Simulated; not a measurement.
How far is this SnBiO2 from the hull?

Computed with an electronic-structure code, DFT PBE, scalar-relativistic, plane waves, PAW. All cells share a 420 eV cutoff and Γ-centred k meshes spaced at most about 0.3 Å⁻¹ (about 0.25 or finer for metals, 2π included). No spin polarisation.

The zero of energy is the elements' standard structures at the same level (O₂ as a molecule); no fitted shifts are applied. The references include grey tin.

Temperature and zero-point effects are left out. These runs have no spin–orbit coupling, which can matter for Bi. In SnBiO2 P-4m2 an odd number of electrons in the primitive cell allows no gap without spin; a larger cell or a magnetic state could open one.

The competitors are the elements and 15 reference phases of this chemical system (from databases or known types, among them Bi13O20, Bi2O3, Bi2O5, Bi3O2, Bi4O7, BiO2, Sn2O, Sn3Bi), relaxed at the same level; other known phases may be missing.

The candidate was reached from: InAgTe2 type (P-4m2).

```cif
data_structure
_symmetry_space_group_name_H-M 'P-4m2'
_symmetry_Int_Tables_number 115
_cell_length_a 3.9161
_cell_length_b 3.9161
_cell_length_c 5.5449
_cell_angle_alpha 90.000
_cell_angle_beta 90.000
_cell_angle_gamma 90.000
_cell_volume 85.04
loop_
_atom_site_label
_atom_site_type_symbol
_atom_site_symmetry_multiplicity
_atom_site_Wyckoff_symbol
_atom_site_fract_x
_atom_site_fract_y
_atom_site_fract_z
_atom_site_occupancy
Sn1 Sn 1 c 0.50000 0.50000 0.50000 1
Bi1 Bi 1 a 0.00000 0.00000 0.00000 1
O1 O 2 g 0.00000 0.50000 0.24297 1
```

The lowest competing mixture at this composition:

```
phase         space group             source  share of atoms  ΔE_f (eV/atom)
   Bi                   -            element          0.2500           0.000
 SnO2  P4_2/mnm (No. 136)  Materials Project          0.7500          -1.612
```

**Question.** What are the hull's energy here, the candidate's formation energy and its margin?

**Answer.** The hull lies at -1.209 eV/atom, the weighted sum of the last column. The candidate has -0.662 eV/atom, which is 0.55 eV/atom above it. The candidate matches no cell in the subsets of the Crystallography Open Database and the Materials Project at hand. A phase this far over the hull is unlikely to be made.
